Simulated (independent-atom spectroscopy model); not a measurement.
X-ray reflectivity of Pd / NiO / Pt / SrTiO₃ / Si

Model calculation of the specular X-ray reflectivity by Parratt recursion with Névot-Croce roughness and Henke factors; no beam divergence or background; θ is the grazing angle of incidence, not 2θ. Photon energy 8047.8 eV; layers from the top.

```tsv
layer	density (g/cm³)	thickness (nm)	roughness of its top (nm)
Pd	10.23	16.6	0.17
NiO	6.29	35.2	0.28
Pt	21.1	2.41	0.34
SrTiO₃	4.79	14.1	0.8
Si	2.33	substrate	0.64
```

(θ (°), log₁₀ R): (0.060, -0.01), (0.070, -0.01), (0.080, -0.01), (0.090, -0.02), (0.100, -0.02), (0.110, -0.02), (0.120, -0.02), (0.130, -0.02), (0.140, -0.03), (0.150, -0.03), (0.160, -0.03), (0.170, -0.03), (0.180, -0.03), (0.190, -0.04), (0.200, -0.04), (0.210, -0.04), (0.220, -0.04), (0.230, -0.05), (0.240, -0.05), (0.250, -0.05), (0.260, -0.06), (0.270, -0.06), (0.280, -0.06), (0.290, -0.07), (0.300, -0.07), (0.310, -0.08), (0.320, -0.08), (0.330, -0.09), (0.340, -0.10), (0.350, -0.11), (0.360, -0.11), (0.370, -0.12), (0.380, -0.14), (0.390, -0.18), (0.400, -0.18), (0.410, -0.19), (0.420, -0.23), (0.430, -0.29), (0.440, -0.43), (0.450, -0.52)

The reflectivity stays below one half from 0.44° on. Away from its ends the grid shows no minima deeper than 0.02 in log₁₀ R, and log₁₀ R is -0.5 at 0.45°.
